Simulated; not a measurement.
CsMgF3, cubic perovskite, relaxed with r2SCAN in a plane-wave code: it is cubic, Pm-3m (No. 221); a = 4.193 Å in the conventional setting, 14.75 Å³ an atom. Around Cs lie 12 F at 2.97 Å; around Mg lie 6 F at 2.10 Å; around F lie 2 Mg at 2.10 Å and 4 Cs at 2.97 Å. The cell was then strained (x, y and z are the cube axes), with the atoms relaxed again; stress is positive in compression. (Calculated; spin-unpolarised; the phase may be known or hypothetical.)

- Uniaxial -1.5 % along x, other directions held: r2SCAN's stress changes by +1.81 GPa along the strain and +0.83 GPa across it.
- Epitaxial strain of -1.0 % in the (001) plane: the free normal strain is +1.00 % and the in-plane stress changes by +1.20 GPa.
- In that film r2SCAN's threefold valence top at Γ splits as 2+1 from the top, by 0.047 eV.

(1) Estimate C₁₁, C₁₂ and the bulk modulus from the uniaxial step.

(2) What do the film's normal strain and stress say about the elastic constants?

(3) How much elastic energy does the film store, with 14.75 Å³ an atom?

(4) Extract the shear deformation potential b.

Answers

(1) With compression positive, C₁₁ ≈ −Δσ∥/ε = (-1.81)/(-0.0150) = 121 GPa and C₁₂ ≈ (-0.83)/(-0.0150) = 55 GPa; B = (C₁₁ + 2C₁₂)/3 = 77 GPa. A one-sided step carries third-order terms: it reads high by some per cent.

(2) ε⊥/ε∥ = (+0.0100)/(-0.0100) = -1.00, which linear elasticity sets to −2C₁₂/C₁₁ = -0.92 from the uniaxial step. The biaxial modulus is M = −Δσ/ε∥ = 120 GPa (C₁₁ + C₁₂ − 2C₁₂²/C₁₁ = 125 GPa).

(3) u = M ε∥² = −Δσ ε∥ = -1.20 × (-0.0100) = 0.0120 GPa, and 1 GPa Å³ is 6.2415 meV: 1.10 meV an atom. The total energies of the two runs differ by 1.11 meV an atom.

(4) Without spin-orbit coupling the splitting is 3|b| |ε_zz − ε_xx| = 3|b| × 0.0200, so |b| = 0.047/0.0600 = 0.78 eV.

Run times: 3 timed runs behind this (r2SCAN single point; inputs of 5 atoms) took 6.8 to 11 s of wall time each, on 2 threads (processor not recorded). Launch command: `dft run input.yaml --threads 2 --pin off --max-ram 2211MiB --backend cpu --events-out ev --progress --plain --runs-dir out`. The program was a development build.
